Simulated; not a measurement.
# BaLiSbS3 — 137Ba NMR of the central transition

Cell: a measured structure from the Crystallography Open Database (COD), taken as it stands.

Space group Pbam (No. 55); a = 11.6730, b = 12.1660, c = 8.7800 Å.

| site | Wyckoff | site symmetry | x | y | z |
| --- | --- | --- | --- | --- | --- |
| Ba1 | 4h | ..m | 0.3255 | 0.4797 | 0.5000 |
| Ba5 | 4g | ..m | 0.0054 | 0.3325 | 0.0000 |
| Li | 8i | 1 | 0.2353 | 0.1897 | 0.2460 |
| Sb17 | 4g | ..m | 0.2993 | 0.4657 | 0.0000 |
| Sb21 | 4h | ..m | 0.0011 | 0.2872 | 0.5000 |
| S25 | 4g | ..m | 0.2637 | 0.2689 | 0.0000 |
| S29 | 8i | 1 | 0.1653 | 0.5058 | 0.2039 |
| S37 | 8i | 1 | 0.0253 | 0.1573 | 0.2921 |
| S45 | 4h | ..m | 0.7926 | 0.2751 | 0.5000 |

One atom of each set is listed.

Level of theory: DFT, PBE, plane waves and PAW, scalar-relativistic, 420 eV cutoff, Γ-centred 3×3×3 k-points, Fermi–Dirac smearing 0.02 eV.

137Ba has I = 3/2 and Q = 236.0 mb (Pyykkö 2018); at 23.5 T its Larmor frequency is ν₀ = 111.9 MHz (from the bare nuclear moment; shielding lowers the observed one by a per cent or two). Only the quadrupole interaction is simulated: positions count from each site's isotropic chemical shift, and shift anisotropy, dipolar and J coupling are left out.

Task: Give C_Q, η, the quadrupolar product P_Q = |C_Q|(1 + η²/3)^½, the second-order isotropic shift and the breadth of the pattern (static powder) for each Ba site.

Result: 

| site | first shell | C_Q (MHz) | η | P_Q (MHz) | δ_QIS (ppm) | breadth (kHz) |
| --- | --- | --- | --- | --- | --- | --- |
| Ba1 | 8 S at 3.12–3.40 Å | 32.9 | 0.84 | 36.5 | -2661 | 2220 |
| Ba5 | 8 S at 3.08–3.34 Å | -52.8 | 0.03 | 52.8 | -5561 | 3340 |

δ_QIS = −(ν_Q²/30ν₀²)[I(I+1) − 3/4](1 + η²/3) × 10⁶ ppm with ν_Q = 3|C_Q|/[2I(2I−1)]; it falls as 1/B₀² in ppm, and the breadth as 1/B₀ in kHz.

With ν_Q/ν₀ up to 0.24, terms beyond second order are no longer negligible.

The largest force is 0.5 eV/Å, so the atoms aren't at the calculated equilibrium and relaxing them would move these values. Without spin–orbit coupling (the program notes it for Ba) the gradients can shift by some per cent, and by up to a factor of two, as the program warns.

The run took 92 s of wall time (6 min of CPU time) and 6.3 GiB at its peak, on 4 threads of Arm Neoverse V1 (aarch64; 8 cores open to the job, memory cap 8.0 GiB, no GPU), a shared host with a load of 0.3 a core.
